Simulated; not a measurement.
A starting guess for HfN:

```xyz
4
Lattice="-1.4869 1.4869 5.0339 1.4869 -1.4869 5.0339 1.4869 1.4869 -5.0339" Properties=species:S:1:pos:R:3 pbc="T T T"
Hf     0.0000     0.0000     5.0339
Hf     1.4869     0.0000     2.5169
N      0.0000     0.0000     9.2220
N      0.0000     1.4869     1.6712
```

### Question
What pressure and largest force component does the unnamed program at the PBEsol level (PAW) find here?

### Answer
14.4 GPa and 0.70 eV/Å.

### Question
Cell and atoms are relaxed under the start's symmetry. What changes?

### Answer
The volume grows by 5.3 % and the energy changes by -92 meV/atom; space group I4_1md. Structure at the end of this first relaxation, on an 11×11×11 k-mesh:
```xyz
4
Lattice="-1.4778 1.4778 5.3658 1.4778 -1.4778 5.3658 1.4778 1.4778 -5.3658" Properties=species:S:1:pos:R:3 pbc="T T T"
Hf     0.0000     0.0000     5.4117
Hf     1.4778     0.0000     2.7288
N      0.0000     0.0000     9.7843
N      0.0000     1.4778     1.7356
```

A made-up cell: these elements were put on the sites of a structure type; neither database checked (COD, Materials Project) lists it. It is not the phase usual at ambient conditions (space group No. 225). Symmetry was held in the PBEsol relaxation; its stability against distortions is not shown here. The run is not spin-polarised. Scalar-relativistic: spin–orbit coupling is off unless named, which matters more the heavier the elements.

Potentials: the earlier of the program's two PAW sets. The files were generated under PBE; for other functionals the program regenerates the frozen cores, and for LDA and PBEsol the local potential too.
